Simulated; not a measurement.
With the unnamed program at the r²SCAN level (PAW), ZnS in the trigonal phase (R3m; Pearson symbol hR12) relaxes to a = 3.809 Å, c = 56.072 Å. Zn on 3a has 4 nearest neighbours from 2.33 Å (tetrahedral); Zn on 3a has 4 nearest neighbours from 2.33 Å (tetrahedral); Zn on 3a has 4 nearest neighbours from 2.33 Å (tetrahedral); Zn on 3a has 4 nearest neighbours from 2.33 Å (tetrahedral). Against the elements it lies at -0.98 eV/atom, with no fitted shifts.

The Kohn–Sham gap is 2.73 eV (direct). The valence maximum lies at Γ and the conduction minimum at Γ. HSE06 on the same cell gives 3.40 eV. The electron mass is 0.19 mₑ (isotropic).

The bulk modulus is 78.5 GPa. Bader charges are Zn +0.96 to +0.97, S -0.97 to -0.96 e.

The workflow started from a Materials Project entry (that database holds measured and hypothetical structures alike); the Crystallography Open Database files this formula in space group No. 160, but the cells were not matched. It is not the phase usual at ambient conditions (space group No. 186, 216). Symmetry was held in the r²SCAN relaxation; whether a distortion lowers the energy is not shown. The references are the lowest solids computed at this level, not always the standard phases.

Potentials: the later of the program's two PAW sets.
